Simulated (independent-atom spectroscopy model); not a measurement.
# X-ray reflectivity of BN / MgO

Model calculation of the specular X-ray reflectivity by Parratt recursion with Névot-Croce roughness and Henke factors; no beam divergence or background; θ is the grazing angle of incidence, not 2θ. Photon energy 6930.3 eV; layers from the top.

```
layer  density (g/cm³)  thickness (nm)  roughness of its top (nm)
   BN             2.05            4.52                       0.96
  MgO             3.58       substrate                       0.75
```

| θ (°) | log₁₀ R |
| --- | --- |
| 0.1 | 0.00 |
| 0.15 | 0.00 |
| 0.2 | -0.01 |
| 0.25 | -0.01 |
| 0.3 | -0.03 |
| 0.35 | -0.94 |
| 0.4 | -1.61 |
| 0.45 | -2.16 |
| 0.5 | -2.73 |
| 0.55 | -3.43 |
| 0.6 | -4.65 |
| 0.65 | -4.55 |
| 0.7 | -3.93 |
| 0.75 | -3.70 |
| 0.8 | -3.60 |
| 0.85 | -3.57 |
| 0.9 | -3.59 |
| 0.95 | -3.63 |
| 1 | -3.70 |
| 1.05 | -3.78 |
| 1.1 | -3.89 |
| 1.15 | -4.01 |
| 1.2 | -4.15 |
| 1.25 | -4.30 |
| 1.3 | -4.47 |
| 1.35 | -4.66 |
| 1.4 | -4.86 |
| 1.45 | -5.09 |
| 1.5 | -5.35 |
| 1.55 | -5.64 |
| 1.6 | -5.95 |
| 1.65 | -6.26 |
| 1.7 | -6.49 |
| 1.75 | -6.55 |
| 1.8 | -6.51 |
| 1.85 | -6.45 |
| 1.9 | -6.42 |
| 1.95 | -6.42 |
| 2 | -6.45 |
| 2.05 | -6.50 |
| 2.1 | -6.57 |
| 2.15 | -6.65 |
| 2.2 | -6.76 |
| 2.25 | -6.88 |
| 2.3 | -7.01 |
| 2.35 | -7.15 |
| 2.4 | -7.31 |
| 2.45 | -7.47 |
| 2.5 | -7.64 |
| 2.55 | -7.82 |

The reflectivity stays below one half from 0.35° on. Away from its ends the grid shows 2 minima deeper than 0.02 in log₁₀ R, and log₁₀ R is -7.8 at 2.55°.
